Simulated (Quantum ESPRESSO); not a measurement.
```
CELL_PARAMETERS angstrom
      2.01112     1.16112     6.49051
     -2.01112     1.16112     6.49051
      0.00000    -2.32224     6.49051
ATOMIC_POSITIONS crystal
  Cd 0.00000 0.00000 0.00000
  Br 0.74691 0.74691 0.74691
  Br 0.25309 0.25309 0.25309
```
Geometry: a computed entry of the Materials Project; it was not checked against measured cells. It is CdBr2 in R-3m; whether this form has been observed was not checked. Stability against distortions was not tested.

A lattice sum over point charges, one formal value an element (Cd +2, Br -1), with no Sternheimer factor, costs far less than a self-consistent run. Taken along the main axis of each site's self-consistent tensor, it gives:

```
site             V along that axis, point charges (a.u.)
---------------  ---------------------------------------
Cd (atom 1)                                       -0.020
Br (atoms 2, 3)                                   -0.003
```

Problem. How do the values of a PBE PAW density (pw.x of a modified build of Quantum ESPRESSO, JTH datasets) with the all-electron reconstruction of Petrilli and co-workers compare?

Solution. 
```
site  Vzz, PAW (a.u.)  PAW over point charges
----  ---------------  ----------------------
Cd              0.111                    -5.5
Br             -0.495                     160
```
Along that axis the sign differs on Cd.  Cores are frozen. Against all-electron runs on small test molecules, this scheme's |Vzz| missed by −5 % on Br. Cd had no test against all-electron runs.
